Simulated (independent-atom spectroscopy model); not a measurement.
Simulated: specular X-ray reflectivity by Parratt recursion with Névot-Croce roughness and Henke factors; no beam divergence or background; θ is the grazing angle of incidence, not 2θ. Photon energy 17479.3 eV (λ = 0.7093 Å).

Q: A film of Ni lies on SiO₂ (density 2.2 g/cm³, roughness 0.6 nm). What thickness, density and surface roughness give this curve?

| θ (°) | log₁₀ R |
| --- | --- |
| 0.1 | -0.03 |
| 0.15 | -0.11 |
| 0.2 | -0.37 |
| 0.25 | -1.15 |
| 0.3 | -2.63 |
| 0.35 | -1.91 |
| 0.4 | -2.04 |
| 0.45 | -2.67 |
| 0.5 | -3.38 |
| 0.55 | -2.90 |
| 0.6 | -2.90 |
| 0.65 | -3.28 |
| 0.7 | -3.83 |
| 0.75 | -3.66 |
| 0.8 | -3.55 |
| 0.85 | -3.74 |
| 0.9 | -4.09 |
| 0.95 | -4.18 |
| 1 | -4.10 |
| 1.05 | -4.16 |
| 1.1 | -4.36 |
| 1.15 | -4.52 |
| 1.2 | -4.53 |
| 1.25 | -4.56 |
| 1.3 | -4.66 |
| 1.35 | -4.79 |
| 1.4 | -4.86 |
| 1.45 | -4.90 |
| 1.5 | -4.97 |
| 1.55 | -5.05 |
| 1.6 | -5.13 |
| 1.65 | -5.19 |
| 1.7 | -5.25 |
| 1.75 | -5.31 |
| 1.8 | -5.38 |
| 1.85 | -5.44 |
| 1.9 | -5.50 |
| 1.95 | -5.56 |
| 2 | -5.63 |
| 2.05 | -5.69 |
| 2.1 | -5.74 |
| 2.15 | -5.80 |
| 2.2 | -5.86 |
| 2.25 | -5.92 |
| 2.3 | -5.97 |
| 2.35 | -6.03 |
| 2.4 | -6.09 |
| 2.45 | -6.14 |
| 2.5 | -6.20 |
| 2.55 | -6.25 |
| 2.6 | -6.31 |
| 2.65 | -6.36 |
| 2.7 | -6.42 |
| 2.75 | -6.47 |
| 2.8 | -6.52 |
| 2.85 | -6.58 |
| 2.9 | -6.63 |
| 2.95 | -6.68 |
| 3 | -6.74 |
| 3.05 | -6.79 |

A: The curve was made with thickness 8.97 nm, density 8.25 g/cm³ and roughness 0.14 nm. In a fit the fringe spacing fixes the thickness, the fringe contrast, and the critical angle where the film's is the higher one, the density, and the decay at high angle the roughness. Three successive clear minima on this grid, from 0.5° to 0.95°, give λ/(2Δsin θ) ≈ 9.0 nm without a refraction correction.
